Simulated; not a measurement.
ZnS:
```
CELL_PARAMETERS angstrom
      0.00000     2.51675     2.51675
      2.51675     0.00000     2.51675
      2.51675     2.51675     0.00000
ATOMIC_POSITIONS crystal
  Zn 0.50000 0.50000 0.50000
  S  0.00000 0.00000 0.00000
```

Relaxed with plane-wave PAW PBE+D3(BJ). Indices refer to the conventional cell of Fm-3m, a = b = c = 5.0335 Å, α = β = γ = 90.00°.

Q: Simulate the powder diffraction pattern (Cu Kα, λ = 1.54184 Å; lines above 1 %) up to 2θ = 90°.

A: Simulated powder pattern, Cu Kα, λ = 1.54184 Å (kinematic, ideal powder, no thermal factors, no anomalous dispersion; the 30 strongest lines at most, above 1 %, up to 2θ = 90°):

| 2θ (°) | d (Å) | I/Imax (%) | hkl |
|---|---|---|---|
| 30.77 | 2.906 | 26 | (111) |
| 35.67 | 2.517 | 100 | (200) |
| 51.34 | 1.780 | 66 | (220) |
| 61.06 | 1.518 | 12 | (311) |
| 64.09 | 1.453 | 22 | (222) |
| 75.56 | 1.258 | 9.9 | (400) |
| 83.76 | 1.155 | 4.1 | (331) |
| 86.46 | 1.126 | 28 | (420) |

This is a known high-pressure phase of the composition, computed here at zero pressure and temperature. Symmetry was held in the PBE+D3(BJ) relaxation; whether a distortion lowers the energy is not shown.

Potentials: the earlier of the program's two PAW sets.
